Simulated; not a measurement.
ScAl3 (Cu3Au type), relaxed and computed with several functionals (plane waves, PAW).

```csv
functional,a (Å),ΔH_f (eV/atom),B₀ by P(V) fit (GPa)
PBEsol,4.071,-0.47,91.4
LDA,4.031,-0.50,96.2
PBE,4.105,-0.45,86.1
```

All cells were relaxed under the symmetry of their starts (and spin orders); stability against distortions was not tested throughout. Named crystals with no word on spin ran without spin polarisation.

Potentials: the earlier of the program's two PAW sets. The files were generated under PBE; for other functionals the program regenerates the frozen cores, and for LDA and PBEsol the local potential too.

The program is a plane-wave DFT code.

Formation energies count from the lowest solids of the elements computed at the same level, not from gases.
